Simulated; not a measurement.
## InSe: field gradients against cell size

Reference cell: a structure deposited in the COD, its atoms then relaxed with PBE in this cell.

Space group P6_3/mmc (No. 194); a = 4.0500, c = 16.9300 Å, γ = 120.00°.

```
site  Wyckoff  site symmetry       x       y       z
  In       4f            3m.  0.3333  0.6667  0.1673
  Se       4f            3m.  0.3333  0.6667  0.5918
```

One atom of each set is listed.

All values are calculated (DFT, PBE, plane waves and PAW, scalar-relativistic, 420 eV cutoff, Γ-centred 13×13×3 k-points, Fermi–Dirac smearing 0.05 eV), not measured.

The cell is scaled uniformly, and the ions relax again at each size.

```csv
V/V₀,In V_zz (η),Se V_zz (η)
0.94,-11.39 (0.00),-4.27 (0.00)
0.96,-11.18 (0.00),-5.20 (0.00)
0.98,?,?
1.00,-10.80 (0.00),-7.06 (0.00)
1.02,-10.61 (0.00),-7.92 (0.00)
1.04,-10.40 (0.00),-8.77 (0.00)
1.06,-10.20 (0.00),-9.63 (0.00)
```

(1) Fill in the row for V/V₀ = 0.98 (V_zz in 10²¹ V/m²).

Without spin–orbit coupling (the program notes it for In) the gradients can shift by some per cent, and by up to a factor of two, as the program warns. With a gap of 0.4 eV under a smearing of 0.05 eV the band edges are partly filled, so small gradients can hang on the smearing and the k-mesh.

Results:

(1) In: -10.98 (0.00), Se: -6.17 (0.00). Worked for In: a power law through the other 6 rows, |V_zz| = 10.78 × (V/V₀)^-0.91, gives 10.98 at V/V₀ = 0.98, against 10.98 from the run (-0.0 %). Logarithmic slopes d ln|V_zz|/d ln V over the series: In -0.9, Se 6.7. Point charges on a uniformly scaled lattice would give −1; atoms that shift within the cell as it changes, and charge that moves in the bonds, make the difference.

No dispersion correction is included, which matters between the layers of this solid.

Cost: 7 timed runs behind this (inputs of 8 atoms) took 64 to 81 s of wall time each (median 76 s), on one thread of Intel Xeon 6975P-C (Granite Rapids). Launch command: `dft run input.yaml --threads 1 --pin off --max-ram 3072MiB --backend cpu --events-out ev --progress --plain --runs-dir out`. The hosts were shared with other jobs. The program was a development build.
